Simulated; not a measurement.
Al₂O:
```
CELL_PARAMETERS angstrom
      0.00000     2.80657     2.80657
      2.80657     0.00000     2.80657
      2.80657     2.80657     0.00000
ATOMIC_POSITIONS crystal
  Al 0.25000 0.25000 0.25000
  Al 0.75000 0.75000 0.75000
  O  0.00000 0.00000 0.00000
```

Relaxed with PBEsol. Special points in fractions of this cell's reciprocal vectors: Γ (0.000, 0.000, 0.000); X (0.500, 0.000, 0.500); U (0.625, 0.250, 0.625); K (0.375, 0.375, 0.750); L (0.500, 0.500, 0.500); W (0.500, 0.250, 0.750).

### Question
List the band energies nearest the Fermi level at these points for the unnamed program at the PBEsol level (PAW).

### Answer
In eV from the Fermi level; about four levels below and three above (degenerate sets whole), none deeper than 8.9 eV; points with the same levels are listed once.

```csv
k,below,above
Γ,-7.08 -4.73 -4.73 -4.73,1.64 1.64 1.64
X,-5.79 -5.79 -2.81 -1.51,0.48 2.63 2.63
U,-6.96 -5.57 -2.10 -0.61,0.24 1.96 2.52
L,-5.08 -5.08 -4.12 -0.05,1.74 1.74 4.61
W,-0.80 -0.13 -0.12 -0.12,4.57 4.57 9.18
```

Space group Fm-3m (anti-fluorite). The start of the workflow was typed in or built on a structure type; the Crystallography Open Database files this formula in space group No. 225, but the cells were not matched. Its standing as an ambient phase is unchecked. The cell was relaxed with PBEsol under the symmetry of its start. At this level the phase is dynamically unstable (imaginary phonons).

Potentials: the earlier of the program's two PAW sets. The files were generated under PBE; for other functionals the program regenerates the frozen cores, and for LDA and PBEsol the local potential too.
